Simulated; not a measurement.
Is this Bi₄Cl stable against decomposition?

These are results of an electronic-structure code, DFT PBE, scalar-relativistic, plane waves, PAW, not measurements. All cells share a 420 eV cutoff and Γ-centred k meshes spaced at most about 0.3 Å⁻¹ (about 0.25 or finer for metals, 2π included). No spin polarisation.

Energies over the elements count from the elements' standard structures at the same level (Cl₂ as a molecule), with no fitted energy shifts.

All energies are static (0 K, no zero-point motion). No dispersion correction is applied, so the spacing and binding between layers, chains or molecules are poorly described (Bi4Cl P4/mmm, BiCl3 Pnma). Spin–orbit coupling, which can matter for Bi, is left out.

The competitors are the elements and 1 reference phase of this chemical system (from databases or known types: BiCl3), relaxed at the same level; some compounds that the Crystallography Open Database lists (Bi6Cl7) aren't among them, so the margin is a lower bound.

The candidate was reached from: ordered vacancies on the anion sites of antifluorite.

```yaml
crystal:
  lattice:
    - [4.57694, 0.00000, 0.00000]
    - [0.00000, 4.57694, 0.00000]
    - [0.00000, 0.00000, 8.46413]
  atoms:
    - { symbol: Bi, position: [0.50000, 0.00000, 0.31568] }
    - { symbol: Bi, position: [0.00000, 0.50000, 0.68432] }
    - { symbol: Bi, position: [0.50000, 0.00000, 0.68432] }
    - { symbol: Bi, position: [0.00000, 0.50000, 0.31568] }
    - { symbol: Cl, position: [0.00000, 0.00000, 0.00000] }
```

Q: Into what would it decompose?

A: Its formation energy is -0.112 eV/atom. The lowest competing mixture at this composition is this:

```csv
phase,space group,source,share of atoms,ΔE_f (eV/atom)
Bi,-,element,0.7333,-0.0015
BiCl3,Pnma (No. 62),Materials Project,0.2667,-0.989
```

The lowest database cell of Bi (-0.0015) lies slightly below the reference, hence the non-zero entry.

The mixture lies at -0.265 eV/atom, and the candidate lies at least 153 meV/atom above it. The candidate matches no cell in the subsets of the Crystallography Open Database and the Materials Project at hand. Whether it is a true minimum wasn't tested by phonons.
